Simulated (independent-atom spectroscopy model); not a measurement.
**ErAgPb: ion backscattering**

Material: ErAgPb, density 11.102 g/cm³ (from a DFT-relaxed cell). Calculated for a thin film: kinematic factor at the mean atomic weight, Rutherford cross section in the laboratory frame with L'Ecuyer screening, area = atoms × cross section. Energy loss, isotope splitting and nuclear resonances are left out, resolution is ideal, and atoms about as light as the ion give no peak.

Input settings:

```yaml
task: "rbs"
elements: ["Er", "Ag", "Pb"]
counts: [1, 1, 1]
density: 11.102   # g/cm^3
ion: "Li"
ion_energy: 2.0   # MeV
scattering_angle: 150   # deg
```

Conditions: 2 MeV ⁷Li ions, scattering angle 150°.

```
energy (keV)  assignment  relative intensity  kinematic factor  cross section (b/sr)
        1568          Ag                33.1            0.7842                  7.25
        1710          Er                69.1            0.8550                  15.1
        1762          Pb               100.0            0.8812                  21.9
```

Question: How do the shares of the listed intensity compare with the atomic fractions?

Answer: Pb: 49.4 % of the intensity, 33.3 % of the atoms; Er: 34.2 % of the intensity, 33.3 % of the atoms; Ag: 16.4 % of the intensity, 33.3 % of the atoms. The Rutherford cross section grows roughly as Z².
